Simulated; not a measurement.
TiC (rock salt)

```
TiC
1.0
    0.00000     4.29324     4.29324
    2.14662     0.00000     2.14662
    2.14662     2.14662     0.00000
Ti C
2 2
Direct
  0.00000   0.00000   0.00000
  0.50000   0.00000   0.00000
  0.25000   0.50000   0.50000
  0.75000   0.50000   0.50000
```

A phonon eigenvector at L = (0.5, 0.0, 0.0) is frozen into this cell: atom i moves by Q times the vector below, so Q is the largest atomic displacement, in Å. The cell is held. (q is in reciprocal vectors of the primitive cell; the cell shown is doubled to hold the pattern.)

```
atom       x       y       z
----  ------  ------  ------
Ti1   -0.577   0.577   0.577
Ti2    0.577  -0.577  -0.577
```

Atoms not listed stay in place.

These are PBEsol (plane waves to 420 eV, PAW, scalar-relativistic) values and carry that method's errors. k mesh 19×19×19 (Γ-centred), Fermi-Dirac smearing 0.05 eV. Energies are smeared free energies. With partly filled bands, energies and forces of such displacements shift with the k mesh and the smearing. The relaxation of TiC began in Pnma and ended in this group. TiC is run without spin polarisation. TiC was relaxed with its symmetry unable to fall. ΔE is measured from the undisplaced structure.

Problem. Estimate the ΔE (meV/cell) and −dE/dQ from forces (eV/Å) for Q (Å) = -0.233, 0.047, 0.093, 0.140, 0.233.

Solution. 
| Q (Å) | ΔE (meV/cell) | −dE/dQ from forces (eV/Å) |
|---|---|---|
| -0.233 | 1959 | 16.104 |
| 0.047 | 81 | -3.478 |
| 0.093 | 324 | -6.893 |
| 0.140 | 723 | -10.189 |
| 0.233 | 1959 | -16.104 |

(A displaced cell: forces are minus the slopes of the energy, force constants its curvatures, and phonons follow from these.)
